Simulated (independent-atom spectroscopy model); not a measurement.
k-ratios are calculated against notional pure-element standards by Monte Carlo with 8000 tracks; absorption is included, secondary fluorescence is not, and H to Be give no line.

Problem. At 20 keV and take-off angle 40° a compound of density 6.627 g/cm³ gives the k-ratios K Kα 0.103, Sb Lα 0.207, Au Mα 0.570. It holds only these elements. What is its simplest formula?

Solution. The composition follows by iterating the matrix correction: K₃Sb₂Au₃, with mass fractions K 12.3 %, Sb 25.6 %, Au 62.1 %. The matrix corrections, mass fraction over k-ratio, are K 1.20, Sb 1.24, Au 1.09; the escaping fractions of the generated X-rays are K 0.63, Sb 0.68, Au 0.65.

Run: 0.81 s of CPU time on 1 thread of Intel(R) Xeon(R) Processor @ 2.60GHz (shared host), peak memory 0.87 GiB. The time includes the standards where they had not yet been cached.
